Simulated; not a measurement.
TiPbO3 (P4mm), relaxed with PBE (plane waves, PAW): a = b = 3.839 Å, c = 4.783 Å, α = β = γ = 90.00°.

| Quantity | Value |
|---|---|
| gap (eV) | 1.98 |
| ΔH_f (eV/atom) | -2.30 |

### Question
The same phase is relaxed and computed with PBEsol in the same code. What are the cell and these values now?

### Answer
a = 3.8588 Å, b = 3.8588 Å, c = 4.2696 Å, α = 90.00°, β = 90.00°, γ = 90.00°.

- gap (eV) = 1.71
- ΔH_f (eV/atom) = -2.34

Relaxed far from the usual cell of the phase: TiPbO3, P4mm (Ti on 1b, Pb on 1a, O on 2c, O on 1b) with PBE. All cells were relaxed under the symmetry of their starts (and spin orders); stability against distortions was not tested throughout. Rows with no word on spin ran without spin polarisation. Spin–orbit coupling is left out wherever it is not named.

Potentials: the earlier of the program's two PAW sets. The files were generated under PBE; for other functionals the program regenerates the frozen cores, and for LDA and PBEsol the local potential too.

The program is a plane-wave DFT code.

Formation energies count from the lowest solids of the elements computed at the same level, not from gases.
